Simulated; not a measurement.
## Computed properties of SiRu

SiRu:
```
CELL_PARAMETERS angstrom
      2.90945     0.00000     0.00000
      0.00000     2.90945     0.00000
      0.00000     0.00000     2.90945
ATOMIC_POSITIONS crystal
  Si 0.50000 0.50000 0.50000
  Ru 0.00000 0.00000 0.00000
```

Space group Pm-3m (No. 221), CsCl type; conventional cell a = b = c = 2.9094 Å, α = β = γ = 90.00°.

Method: DFT-PBEsol with PAW potentials. Structure relaxed to zero pressure with the same functional. Other levels are named where they apply.

### Cell and energy

```yaml
volume_per_atom: 12.31 Å³
density: 8.71 g/cm³
Formation energy from the elements (no fitted shifts): -69 kJ/mol-atom
```

### Electronic structure

```yaml
electronic_character: metallic (no gap)
Density of states at the Fermi level: 0.11 states/eV per atom (mean over ±0.08 eV)
Gap with spin–orbit coupling: none (metallic)
```

### Mechanics

```yaml
Bulk modulus (Birch–Murnaghan fit): 277 GPa
Pressure derivative B′: 4.7
```

The first step of the workflow began from a Materials Project structure, measured or hypothetical; the Crystallography Open Database copy checked does not list it. Its standing as an ambient phase is unchecked. The PBEsol relaxation kept the symmetry of its start; its stability against distortions is not shown here. The run is not spin-polarised. The references are the lowest solids computed at this level, not always the standard phases. Scalar-relativistic: spin–orbit coupling is off unless named, which matters more the heavier the elements.

Potentials: the later of the program's two PAW sets.
